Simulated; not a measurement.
Simulated powder pattern, Cu Kα, λ = 1.54184 Å (kinematic, ideal powder, no thermal factors, no anomalous dispersion; the 30 strongest lines at most, above 1 %, up to 2θ = 90°):

| 2θ (°) | d (Å) | I/Imax (%) |
|---|---|---|
| 32.26 | 2.775 | 24 |
| 35.43 | 2.534 | 25 |
| 36.93 | 2.434 | 100 |
| 48.66 | 1.871 | 16 |
| 57.52 | 1.602 | 19 |
| 64.59 | 1.443 | 20 |
| 67.50 | 1.388 | 3.0 |
| 69.40 | 1.354 | 22 |
| 70.34 | 1.338 | 16 |
| 74.97 | 1.267 | 3.0 |
| 78.61 | 1.217 | 3.9 |
| 83.97 | 1.152 | 3.4 |

The pattern belongs to a structure relaxed with DFT-PBE with PAW potentials.

Question: Pick the material that matches.
A) Hf, hcp (Mg type)
B) Si3N4, Fd-3m (Si on 16c, Si on 8b, N on 32e)
C) CdTe, rock salt
D) SiO2, P3_121 (Si on 3a, O on 6c)

Answer: A, Hf, hcp (Mg type)

Question: Give the lattice parameters.

Answer: a = 3.205 Å, c = 5.067 Å.

Space group P6_3/mmc (hcp (Mg type)). The PBE relaxation kept the symmetry of its start. No spin polarisation was allowed. Axis ratios of metals converge slowly with the k-mesh, so a and c are less sure than the volume. Scalar-relativistic: spin–orbit coupling is off unless named, which matters more the heavier the elements.

Potentials: the earlier of the program's two PAW sets.
